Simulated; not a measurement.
Ti2N:
Space group I4₁/amd, origin choice 1 (No. 141); a = b = 4.1463 Å, c = 8.8737 Å, α = β = γ = 90.00°

```
atom  site  symmetry       x       y       z
----  ----  --------  ------  ------  ------
Ti      8e      2mm.  0.0000  0.0000  0.2310
N       4a      -4m2  0.0000  0.0000  0.0000
```
(The calculation used a cell of 6 atoms; values per cell refer to that cell.)

This is the PBE-relaxed structure.

Problem. All from PBE in a plane-wave PAW code, unless another level is named. Give the electronic character.

Solution. metallic (no gap).

Problem. Next, the density of states at the Fermi level?

Solution. 0.42 states/eV per atom (mean over ±0.08 eV).

Problem. Predict the formation energy from the elements (no fitted shifts).

Solution. -125 kJ/mol of atoms.

Space group I4_1/amd (anti-anatase). The first step of the workflow began from a Materials Project structure, measured or hypothetical; the Crystallography Open Database files this formula in space group No. 141, but the cells were not matched. Its standing as an ambient phase is unchecked. The cell was relaxed with PBE under the symmetry of its start; of distortions, only those at the zone centre were tested. The run is not spin-polarised. The references are the lowest solids computed at this level, not always the standard phases (solids in place of the gases).

Potentials: the later of the program's two PAW sets.
